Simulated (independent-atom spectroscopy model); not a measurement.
## Ho₇FeI₁₂: ion backscattering

Material: Ho₇FeI₁₂, density 6.106 g/cm³ (from a DFT-relaxed cell). Calculated for a thin film: kinematic factor at the mean atomic weight, Rutherford cross section in the laboratory frame with L'Ecuyer screening, area = atoms × cross section. Energy loss, isotope splitting and nuclear resonances are left out, resolution is ideal, and atoms about as light as the ion give no peak.

Input settings:

```yaml
task: "rbs"
elements: ["Ho", "Fe", "I"]
counts: [7, 1, 12]
density: 6.106   # g/cm^3
ion: "He"
ion_energy: 2.0   # MeV
scattering_angle: 165   # deg
```

Conditions: 2 MeV ⁴He ions, scattering angle 165°.

```tsv
energy (keV)	assignment	relative intensity	kinematic factor	cross section (b/sr)
1508	Fe	2.0	0.7540	0.894
1767	I	100.0	0.8833	3.72
1818	Ho	93.0	0.9090	5.93
```
